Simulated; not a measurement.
# How the vibrations of HfN change with volume

The calculation used DFT LDA, scalar-relativistic, plane waves, PAW. Settings: 420 eV plane-wave cutoff, Γ-centred 16×16×16 mesh, Fermi-Dirac smearing of 0.15 eV. No spin polarisation. Phonons by linear response, acoustic sum rule imposed.

Equilibrium structure at this level:
Space group Fm-3m (No. 225). a = 4.469 Å, b = 4.469 Å, c = 4.469 Å, α = 90.00°, β = 90.00°, γ = 90.00°
```json
{"atom": "Hf", "site": "4a", "symmetry": "m-3m", "x": "0.0000", "y": "0.0000", "z": "0.0000"}
{"atom": "N", "site": "4b", "symmetry": "m-3m", "x": "0.5000", "y": "0.0000", "z": "0.0000"}
```

In a metal, frequencies depend on the k mesh and the smearing, soft modes most. Spin–orbit coupling is left out, which can shift energies with elements as heavy as these.

Cells at 0.98 and 1.02 times the equilibrium volume were relaxed in shape and atoms as far as symmetry leaves them free; γ = −d ln ν / d ln V, modes matched by rank.

Q: Give the optical frequencies at Γ (cm⁻¹) at the three volumes and the mode Grüneisen parameters.

A:
```
0.98 V    V  1.02 V     γ  degeneracy
   534  514     495  1.92           3
```

Q: What pressures hold the two strained cells, and what bulk modulus follows?

A: 6.34 GPa at 0.98 V and -5.71 GPa at 1.02 V, so B = −dP/d ln V ≈ 301 GPa.

Wall times, where recorded: LDA single point (2 runs, 2 atoms), 3.2 to 3.8 s each on one thread of Arm Neoverse V2; LDA cell relaxation (2 atoms), 9.6 s on one thread of Intel Xeon Platinum 8488C (Sapphire Rapids); LDA phonon run (3 runs), 46 to 47 s each on one thread of Arm Neoverse V2. Each time covers all that its run computed. The hosts were shared, so the times are rough. The program was a development build.
